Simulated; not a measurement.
NbRu:
```yaml
crystal:
  lattice:
    - [1.60659, -2.26257, 0.00000]
    - [1.60659, 2.26257, 0.00000]
    - [0.00000, 0.00000, 4.16163]
  atoms:
    - { symbol: Nb, position: [0.00000, 0.00000, 0.00000] }
    - { symbol: Ru, position: [0.50000, 0.50000, 0.50000] }
```

Relaxed with LDA. Special points in fractions of this cell's reciprocal vectors: Γ (0.000, 0.000, 0.000); Y (-0.500, 0.500, 0.000); C0 (-0.376, 0.624, 0.000); Σ0 (0.376, 0.376, 0.000); Z (0.000, 0.000, 0.500); A0 (0.376, 0.376, 0.500); E0 (-0.376, 0.624, 0.500); T (-0.500, 0.500, 0.500); S (0.000, 0.500, 0.000); R (0.000, 0.500, 0.500).

**Question.** List the band energies nearest the Fermi level at these points for LDA (plane waves, PAW).

**Answer.** In eV from the Fermi level; about four levels below and three above (degenerate sets whole), none deeper than 8.9 eV; … stands for higher levels left out; points with the same levels are listed once.

| k | below | above |
|---|---|---|
| Γ | -2.64 -1.68 -0.80 -0.23 | 0.79 2.80 3.05 |
| Y | -5.71 -5.52 -5.46 -4.26 | 1.30 1.43 1.70 |
| C0 | -4.79 -4.34 -3.88 -1.31 | 1.55 1.59 2.14 |
| Z | -0.93 -0.65 -0.38 -0.31 | 2.03 2.24 … |
| A0 | -3.34 -3.29 -3.06 -2.55 | 1.04 1.30 2.93 |
| T | -3.16 -2.10 -1.14 -0.14 | 1.48 1.65 5.92 |
| S | -2.41 -2.30 -1.63 -0.67 | 0.16 2.44 3.65 |
| R | -5.32 -3.74 -3.29 -0.19 | 0.59 1.26 2.19 |

Space group Cmmm. The workflow started from a Materials Project entry (that database holds measured and hypothetical structures alike); the Crystallography Open Database copy checked does not list it. COD files the formula under space group No. 123, 221. With Nb and Ru taken as one species the cell has the higher symmetry Fmmm, so it may be an ordered model of a mixed-site phase. Its standing as an ambient phase is unchecked. The cell keeps a stress of up to 0.2 GPa. The LDA relaxation kept the symmetry of its start; its stability against distortions is not shown here. The run is not spin-polarised. Scalar-relativistic: spin–orbit coupling is off unless named, which matters more the heavier the elements.

Potentials: the later of the program's two PAW sets.
